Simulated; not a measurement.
Mg$_{2}$Si:
Space group Fm-3m (No. 225); a = 6.3380 Å, b = 6.3380 Å, c = 6.3380 Å, α = 90.00°, β = 90.00°, γ = 90.00°

| atom | site | symmetry | x | y | z |
|---|---|---|---|---|---|
| Si | 4a | m-3m | 0.0000 | 0.0000 | 0.0000 |
| Mg | 8c | -43m | 0.2500 | 0.2500 | 0.2500 |
(The calculation used a cell of 3 atoms; values per cell refer to that cell.)

Relaxed with r²SCAN.

Problem. Decompose the optical modes at the zone centre into irreducible representations, and say which are infrared and Raman allowed.

Solution. Point group m-3m: Γ_opt = T1u + T2g. Infrared: T1u. Raman: T2g.

Problem. Assign frequencies (DFPT, r²SCAN in a plane-wave PAW code; without the LO–TO term).

Solution. T2g 265, T1u 284 cm⁻¹.

The r²SCAN relaxation kept the symmetry of its start; phonons on a q-mesh show no instability.

Potentials: the later of the program's two PAW sets.
